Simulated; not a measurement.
# GaSn$_{3}$: distorted cells

Theory: DFT PBE, scalar-relativistic, plane waves, PAW.

Settings: cutoff 420 eV, Γ-centred mesh 10×10×10 on the computed 4-atom cell, Gaussian smearing of 0.10 eV; no spin polarisation.

Reference cell:

```
CELL_PARAMETERS angstrom
0.00000 3.70596 3.70596
3.70596 0.00000 3.70596
3.70596 3.70596 0.00000
ATOMIC_POSITIONS crystal
Ga 0.00000 0.00000 0.00000
Sn 0.25000 0.25000 0.25000
Sn 0.75000 0.75000 0.75000
Sn 0.50000 0.50000 0.50000
```

Each variant moves atoms of this cell by the vectors given, if any (Å), and then applies a symmetric strain (tensor components, Cartesian axes). The reference cell isn't relaxed at this level. Energies are per atom at zero smearing, counted from the lowest variant. Pressure is positive in compression.

1. strain (xx yy zz yz xz xy, %) -1.41 -1.41 -7.41 0.00 0.00 0.00; moves: Ga1 (0.000, 0.000, -0.091); Sn2 (0.000, 0.000, 0.100); Sn3 (0.000, 0.000, 0.100); Sn4 (0.000, 0.000, -0.109)
2. strain (xx yy zz yz xz xy, %) -1.57 -1.57 -1.57 0.00 0.00 0.00
3. strain (xx yy zz yz xz xy, %) -2.00 -2.00 -2.00 0.00 0.00 0.00

```csv
variant,ΔE (meV/atom),P (GPa),largest force (eV/Å),space group
1,61.5,8.02,0.59,I4mm
2,0.0,3.44,0.00,Fm-3m
3,7.7,4.29,0.00,Fm-3m
```

Cost: 3 timed runs behind this (PBE single point; inputs of 4 atoms) took 9.4 to 29 s of wall time each, on one thread (processor not recorded). Launch command: `dft run input.yaml --threads 1 --pin off --max-ram 1331MiB --backend cpu --events-out ev --progress --plain --runs-dir out`. The program was a development build.
